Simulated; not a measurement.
Data:

MgSe:
```cif
data_Mg4Se4
_chemical_formula_sum 'Se4 Mg4'
_space_group_name_H-M_alt 'Fm-3m'
_space_group_IT_number 225
_space_group_name_Hall '-F 4 2 3'
_cell_length_a 5.44946
_cell_length_b 5.44946
_cell_length_c 5.44946
_cell_angle_alpha 90.000
_cell_angle_beta 90.000
_cell_angle_gamma 90.000
loop_
_atom_site_label
_atom_site_type_symbol
_atom_site_symmetry_multiplicity
_atom_site_Wyckoff_symbol
_atom_site_fract_x
_atom_site_fract_y
_atom_site_fract_z
_atom_site_occupancy
Se1 Se 4 a 0.00000 0.00000 0.00000 1
Mg1 Mg 4 b 0.50000 0.50000 0.50000 1
```
(The calculation used a cell of 2 atoms; values per cell refer to that cell.)

This is the PBEsol-relaxed structure.

Task: All from DFT-PBEsol with PAW potentials, unless another level is named. Give the electron effective mass with spin–orbit coupling.

Result: 0.23, 0.23, 0.49 mₑ (principal values).

Task: What about the hole effective mass, band 1 of 3 at the edge?

Result: 0.78 along [100], 2.1 along [111] (mₑ).

Task: What about the valence-band maximum?

Result: at Γ.

The PBEsol relaxation kept the symmetry of its start. Scalar-relativistic: spin–orbit coupling is off unless named, which matters more the heavier the elements.

Potentials: the later of the program's two PAW sets.

Edges and masses are those of Kohn–Sham bands, whose gap is no quasiparticle gap.
